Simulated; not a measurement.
CrN:
```
CrN
1.0
    1.48534     0.85756     4.65521
   -1.48534     0.85756     4.65521
    0.00000    -1.71512     4.65521
Cr N
2 2
Direct
  0.50000   0.50000   0.50000
  0.00000   0.00000   0.00000
  0.75000   0.75000   0.75000
  0.25000   0.25000   0.25000
```
The run is spin-polarised; directions of the spins, atom by atom: ↓ ↑ 0 0.

Relaxed with HSE06. Special points in fractions of this cell's reciprocal vectors: Γ (0.000, 0.000, 0.000); T (0.500, 0.500, 0.500); H2 (0.811, 0.189, 0.500); H0 (0.500, -0.189, 0.189); L (0.500, 0.000, 0.000); S0 (0.345, -0.345, 0.000); S2 (0.655, 0.000, 0.345); F (0.500, 0.000, 0.500).

Task: List the band energies nearest the valence-band maximum at these points for plane-wave PAW HSE06.

Result: In eV from the valence-band maximum; about four levels below and three above (degenerate sets whole), none deeper than 8.9 eV; points with the same levels are listed once.

| k | below | above |
|---|---|---|
| Γ ↑ | -2.12 -0.71 -0.71 -0.31 | 1.62 1.62 4.13 4.13 |
| T ↑ | -3.26 -3.26 -2.23 -2.23 -1.07 | 3.77 3.77 4.00 |
| H2 ↑ | -4.04 -2.11 -1.28 -1.20 | 4.10 4.42 4.70 |
| L ↑ | -3.74 -2.17 -1.61 -0.92 | 3.09 4.32 4.89 |
| S0 ↑ | -3.94 -2.11 -1.30 -1.10 | 4.09 4.40 4.65 |
| F ↑ | -2.67 -2.22 -1.66 -1.31 | 2.59 3.53 4.73 |

Space group R-3m (nearly rock salt). The first step of the workflow began from a Materials Project structure, measured or hypothetical; the Crystallography Open Database files this formula in space group No. 225, but the cells were not matched. Its standing as an ambient phase is unchecked. The cell lies within 0.15 Å of space group Fm-3m (rock salt), so the lower symmetry may be a remainder of the relaxation or due to the spin order. Symmetry was held in the HSE06 relaxation, as lowered by the spin order; whether a distortion lowers the energy is not shown. Magnetic state: antiferromagnetic, chosen from 5 collinear starts compared on coarse meshes with r²SCAN (ties went to the first, and starts can fall back to one state), not a proven ground state. Other orbital occupations within this spin state were not tried. The hybrid was solved on a coarse mesh, the path and, where they were found, the r²SCAN edge points; its band edges are the extreme levels among these. Point labels and valley counts follow the cell and symmetry of the run, lower than the named group.

Potentials: the later of the program's two PAW sets.
